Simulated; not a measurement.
**Sr3Se2Cl2O6 — 87Sr nuclear quadrupole resonance**

Cell: a Materials Project structure (computed, not necessarily an observed phase), taken as it stands.

Space group C2 (No. 5); a = 13.3851, b = 5.6385, c = 6.7866 Å, β = 96.24°.

| site | Wyckoff | site symmetry | x | y | z |
| --- | --- | --- | --- | --- | --- |
| Sr1 | 4c | 1 | 0.2876 | 0.9989 | 0.7879 |
| Sr3 | 2a | 2 | 0.5000 | 0.4827 | 0.0000 |
| Se | 4c | 1 | 0.4035 | 0.9982 | 0.2649 |
| Cl | 4c | 1 | 0.1607 | 0.9997 | 0.3753 |
| O8 | 4c | 1 | 0.6431 | 0.2349 | 0.8847 |
| O9 | 4c | 1 | 0.6422 | 0.7624 | 0.8852 |
| O12 | 4c | 1 | 0.4727 | 0.0029 | 0.7717 |

One atom of each set is listed; the run and its k-mesh use a cell of 13 atoms with edges of 7.26, 7.26, 6.79 Å.

Level of theory: DFT, r2SCAN, plane waves and PAW, scalar-relativistic, 500 eV cutoff, Γ-centred 5×5×4 k-points, Fermi–Dirac smearing 0.02 eV.

87Sr: I = 9/2, Q = 305.0 mb (year-2017 value). Static lattice, zero field.

(1) Predict the zero-field 87Sr lines of each site.

## Answers

(1) For I = 9/2 and η = 0 the lines are |C_Q|/24 times 1, 2, 3 and 4; η shifts the lowest up most. At large η the states mix, and weaker lines appear at sums of the main ones; lines under 5 % of the strongest are left out.

| site | atoms | V_zz (10²¹ V/m²) | C_Q (MHz) | η | line frequencies (MHz) |
| --- | --- | --- | --- | --- | --- |
| Sr1 | 2 | -5.67 | -41.8 | 0.31 | 2.81, 3.25, 5.13, 6.07, 6.91 |
| Sr3 | 1 | 8.93 | 65.8 | 0.89 | 6.31, 7.03, 9.24, 10.2, 13.3 |

At Sr1 V_zz points along its shortest bond, to O (within 4°).

The largest force is 1.1 eV/Å, so the atoms aren't at the calculated equilibrium and relaxing them would move these values. Without spin–orbit coupling (the program notes it for Sr) the gradients can shift by some per cent, and by up to a factor of two, as the program warns.

The run behind this (13 atoms in its input) took 86 s of wall time on one thread of Intel Xeon 6975P-C (Granite Rapids). The command was `dft run input.yaml --threads 1 --pin off --max-ram 2560MiB --backend cpu --events-out ev --progress --plain --runs-dir out`. The host was shared, so the time is rough. The program was a development build.
